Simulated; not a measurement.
**Two-dimensional Hf2CO2, first-principles data**

Hf₂CO₂:
```yaml
crystal:
  lattice:
    - [3.27420, 0.00000, 0.00000]
    - [-1.63710, 2.83554, 0.00000]
    - [0.00000, 0.00000, 36.00000]
  atoms:
    - { symbol: O, position: [0.33333, 0.66667, 0.43574] }
    - { symbol: Hf, position: [0.66667, 0.33333, 0.46169] }
    - { symbol: C, position: [0.00000, 0.00000, 0.50000] }
    - { symbol: Hf, position: [0.33333, 0.66667, 0.53831] }
    - { symbol: O, position: [0.66667, 0.33333, 0.56426] }
```
The layer is periodic in x and y and isolated along z.

Method: the unnamed program at the PBE level (PAW). Lattice and atoms are relaxed at this level; other levels are named.

Structure:

```
Quantity                                    Result
-------------------------------------  -----------
In-plane lattice                       a = 3.274 Å
Distance between the outermost nuclei       4.63 Å
```

Electronic structure:

```
Property                                                                                         Value
--------------------------------------------------------------------  --------------------------------
Band gap                                                                            0.99 eV (indirect)
Valence-band maximum                                                                              at Γ
Conduction-band minimum                                                                           at M
Ionisation potential (Kohn–Sham)                                                               5.34 eV
Electron affinity (Kohn–Sham)                                                                  4.35 eV
Electron effective mass, in the valley at M                             0.25 along x, 2.1 along y (mₑ)
Hole effective mass, in the valley at Γ                               band 1: 0.43 mₑ; band 2: 0.18 mₑ
Electron effective mass with spin–orbit coupling, in the valley at M    0.25 along x, 2.1 along y (mₑ)
Hole effective mass with spin–orbit coupling, in the valley at Γ                               0.25 mₑ
Gap with spin–orbit coupling                                                                   0.95 eV
```

Space group P-3m1 (M2XT2 MXene (fcc sites)-type). The layer was typed in or built on a layer type; whether it exists free-standing was not checked. Symmetry was held in the PBE relaxation; whether a distortion lowers the energy is not shown. No spin polarisation was allowed. Scalar-relativistic: spin–orbit coupling is off unless named, which matters more the heavier the elements.

Potentials: the later of the program's two PAW sets.
